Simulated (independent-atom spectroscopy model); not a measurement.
# X-ray reflectivity of MoSe₂ / SiO₂

Simulated: specular X-ray reflectivity by Parratt recursion with Névot-Croce roughness and Henke factors; no beam divergence or background; θ is the grazing angle of incidence, not 2θ. Photon energy 8047.8 eV; layers from the top.

```
layer  density (g/cm³)  thickness (nm)  roughness of its top (nm)
MoSe₂             6.41            14.9                       0.75
 SiO₂              2.2       substrate                        0.9
```

| θ (°) | log₁₀ R |
| --- | --- |
| 0.1 | -0.01 |
| 0.15 | -0.02 |
| 0.2 | -0.03 |
| 0.25 | -0.06 |
| 0.3 | -0.12 |
| 0.35 | -0.30 |
| 0.4 | -0.88 |
| 0.45 | -2.13 |
| 0.5 | -1.64 |
| 0.55 | -1.60 |
| 0.6 | -1.92 |
| 0.65 | -2.62 |
| 0.7 | -3.07 |
| 0.75 | -2.62 |
| 0.8 | -2.56 |
| 0.85 | -2.77 |
| 0.9 | -3.26 |
| 0.95 | -3.90 |
| 1 | -3.60 |
| 1.05 | -3.40 |
| 1.1 | -3.46 |
| 1.15 | -3.76 |
| 1.2 | -4.30 |
| 1.25 | -4.57 |
| 1.3 | -4.29 |
| 1.35 | -4.20 |
| 1.4 | -4.33 |
| 1.45 | -4.67 |
| 1.5 | -5.14 |
| 1.55 | -5.22 |
| 1.6 | -5.04 |
| 1.65 | -5.03 |
| 1.7 | -5.21 |
| 1.75 | -5.55 |
| 1.8 | -5.92 |
| 1.85 | -5.94 |
| 1.9 | -5.85 |
| 1.95 | -5.90 |
| 2 | -6.11 |
| 2.05 | -6.43 |
| 2.1 | -6.70 |
| 2.15 | -6.73 |
| 2.2 | -6.72 |
| 2.25 | -6.82 |
| 2.3 | -7.04 |
| 2.35 | -7.33 |
| 2.4 | -7.55 |
| 2.45 | -7.61 |
| 2.5 | -7.66 |
| 2.55 | -7.79 |
| 2.6 | -8.01 |
| 2.65 | -8.27 |
| 2.7 | -8.46 |
| 2.75 | -8.56 |
| 2.8 | -8.66 |
| 2.85 | -8.82 |

The reflectivity stays below one half from 0.35° on. Away from its ends the grid shows 6 minima deeper than 0.02 in log₁₀ R, and log₁₀ R is -8.8 at 2.85°.
